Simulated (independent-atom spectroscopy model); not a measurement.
Simulated for a thin foil from relativistic binary-encounter-Bethe cross sections with tabulated yields, Coster-Kronig feeding and branching; no absorption or detector response. Only a fixed set of main lines is modelled (Kα, Kβ; from Sc Lℓ, Lη, Lα, Lβ1-4,6,15, Lγ1-3; from Gd Mα and Mβ, which are rough), and Siegbahn partners within 80 eV are merged at their weighted mean. Lines under 0.5 % are left out. Conditions: 80 keV beam, spectrum up to 40 keV.

Q: Every element of the compound shows at least one peak. Which elements are present, and in what ratio?

| energy (keV) | relative intensity |
| --- | --- |
| 1.522 | 100.0 |
| 1.570 | 25.8 |
| 2.503 | 2.2 |
| 2.660 | 0.66 |
| 2.838 | 60.0 |
| 2.905 | 1.1 |
| 2.990 | 22.2 |
| 3.062 | 5.1 |
| 3.172 | 4.9 |
| 3.286 | 28.8 |
| 3.329 | 1.8 |
| 3.487 | 11.2 |
| 3.553 | 0.89 |
| 3.559 | 2.9 |
| 3.714 | 3.2 |
| 3.922 | 1.3 |
| 4.160 | 0.55 |
| 6.545 | 2.2 |
| 7.411 | 49.9 |
| 7.580 | 0.55 |
| 8.313 | 4.0 |
| 8.402 | 20.5 |
| 8.456 | 0.52 |
| 8.537 | 5.3 |
| 8.757 | 8.5 |
| 9.780 | 3.6 |
| 10.121 | 2.3 |
| 21.020 | 4.7 |
| 21.177 | 9.0 |
| 23.809 | 2.4 |
| 24.002 | 1.8 |
| 24.210 | 3.4 |
| 27.263 | 0.95 |

In this model the signal per atom, relative to the largest, is 1.00 for the peak at 1.522, 0.600 for the peak at 2.838, 0.575 for the peak at 3.286.

A: Yb₂InPd₂. Assignments: 1.522 Yb Mα1,2, 1.570 Yb Mβ, 2.503 Pd Lℓ, 2.660 Pd Lη, 2.838 Pd Lα1,2, 2.905 In Lℓ, 2.990 Pd Lβ1, 3.062 Pd Lβ3,4, 3.172 Pd Lβ2,15, 3.286 In Lα1,2, 3.329 Pd Lγ1, 3.487 In Lβ1, 3.553 Pd Lγ2,3, 3.559 In Lβ3,4, 3.714 In Lβ2,15, 3.922 In Lγ1, 4.160 In Lγ2,3, 6.545 Yb Lℓ, 7.411 Yb Lα1,2, 7.580 Yb Lη, 8.313 Yb Lβ4, 8.402 Yb Lβ1, 8.456 Yb Lβ6, 8.537 Yb Lβ3, 8.757 Yb Lβ2,15, 9.780 Yb Lγ1, 10.121 Yb Lγ2,3, 21.020 Pd Kα2, 21.177 Pd Kα1, 23.809 Pd Kβ1,3, 24.002 In Kα2, 24.210 In Kα1, 27.263 In Kβ1,3. Intensity over signal per atom gives Yb 100.0/1.00 ≈ 100, Pd 60.0/0.600 ≈ 100, In 28.8/0.575 ≈ 50, in the ratio 2 : 2 : 1.
